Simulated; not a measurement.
**How far is this Sn₂GeSe₂ from the hull?**

Theory: DFT PBE, scalar-relativistic, plane waves, PAW. Settings: cutoff 420 eV, Γ-centred meshes spaced at most about 0.3 Å⁻¹, and about 0.25 Å⁻¹ or finer for metals (2π included), Gaussian smearing. No spin polarisation.

Formation energies are uncorrected and refer to the elements' standard structures at the same level. The references include grey tin.

All energies are static (0 K, no zero-point motion). Weakly bound directions are ill-defined at this level, which has no dispersion term (SnSe Pnma). The reference form of Se is held partly by dispersion forces, which this level lacks.

The competitors are the elements and 8 reference phases of this chemical system (from databases or known types: Ge4Se9, GeSe, GeSe2, Sn3Ge, SnGe, SnGe2, SnSe, SnSe2), relaxed at the same level; other known phases may be missing.

The candidate was reached from: random cell.

```
CELL_PARAMETERS angstrom
5.68741 0.00000 0.00000
0.00000 5.68741 0.00000
0.00000 0.00000 5.44891
ATOMIC_POSITIONS crystal
Sn 0.00000 0.00000 0.50000
Sn 0.50000 0.50000 0.00000
Ge 0.50000 0.50000 0.50000
Se 0.50000 0.00000 0.50000
Se 0.00000 0.50000 0.50000
```

Question: Into what would it decompose?

Answer: Its formation energy is 0.203 eV/atom. The lowest competing mixture at this composition is this:

| phase | space group | source | share of atoms | ΔE_f (eV/atom) |
| --- | --- | --- | --- | --- |
| Ge | - | element | 0.2000 | -0.0032 |
| SnSe | Pnma (No. 62) | Materials Project | 0.8000 | -0.438 |

The lowest database cell of Ge (-0.0032) lies slightly below the reference, hence the non-zero entry.

The mixture lies at -0.351 eV/atom, and the candidate lies 0.55 eV/atom above it. The candidate matches no cell in the subsets of the Crystallography Open Database and the Materials Project at hand. A phase this far over the hull is unlikely to be made.
